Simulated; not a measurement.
NaTaO₃ (cubic perovskite, space group No. 221) under volume change, PBE (plane waves, PAW), scaled uniformly.

```tsv
V (Å³/atom)	E − E(relaxed) (meV/atom)	P (GPa)
11.448	73.1	22.50
11.825	30.7	13.76
12.202	7.3	6.33
12.580	0.0	0.00
12.957	6.5	-5.38
13.334	24.7	-9.95
13.712	52.8	-13.84
```

### Question
What does a third-order Birch–Murnaghan fit give for V₀, B₀ and B′?

### Answer
V₀ = 12.58 Å³/atom, B₀ = 194 GPa, B′ = 4.4.

Space group Pm-3m (cubic perovskite). The first step of the workflow began from a Materials Project structure, measured or hypothetical; the Crystallography Open Database files this formula in space group No. 221, but the cells were not matched. Its standing as an ambient phase is unchecked. The cell was relaxed with PBE under the symmetry of its start; whether a distortion lowers the energy is not shown. No spin polarisation was allowed. Scalar-relativistic: spin–orbit coupling is off unless named, which matters more the heavier the elements.

Potentials: the later of the program's two PAW sets.
